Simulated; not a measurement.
A starting guess for TiSnSe:

```
CELL_PARAMETERS angstrom
      3.99020     0.00000     0.00000
      0.00000     3.99020     0.00000
      0.00000     0.00000     9.11320
ATOMIC_POSITIONS crystal
  Ti 0.00000 0.50000 0.73083
  Ti 0.50000 0.00000 0.26917
  Sn 0.00000 0.00000 0.00000
  Sn 0.50000 0.50000 0.00000
  Se 0.50000 0.00000 0.62254
  Se 0.00000 0.50000 0.37746
```

Spin-polarised; directions of the starting spins, atom by atom: ↑ ↑ 0 0 0 0.

### Question
What pressure and largest force component does PBE in a plane-wave PAW code find here?

### Answer
-8.8 GPa and 0.27 eV/Å.

### Question
Cell and atoms are relaxed under the start's symmetry. What changes?

### Answer
The volume shrinks by 14.7 % and the energy changes by -174 meV/atom; space group P4/nmm. Structure at the end of this first relaxation, on a coarse k-mesh:
```
CELL_PARAMETERS angstrom
      3.92612     0.00000     0.00000
      0.00000     3.92612     0.00000
      0.00000     0.00000     8.02477
ATOMIC_POSITIONS crystal
  Ti 0.00000 0.50000 0.71769
  Ti 0.50000 0.00000 0.28231
  Sn 0.00000 0.00000 0.00000
  Sn 0.50000 0.50000 0.00000
  Se 0.50000 0.00000 0.61789
  Se 0.00000 0.50000 0.38211
```

The start of the workflow was typed in or built on a structure type; neither database checked (COD, Materials Project) lists it. Its standing as an ambient phase is unchecked. The cell was relaxed with PBE under the symmetry of its start; whether a distortion lowers the energy is not shown. The workflow began spin-polarised and lost its moments. Scalar-relativistic: spin–orbit coupling is off unless named, which matters more the heavier the elements.

Potentials: the earlier of the program's two PAW sets.
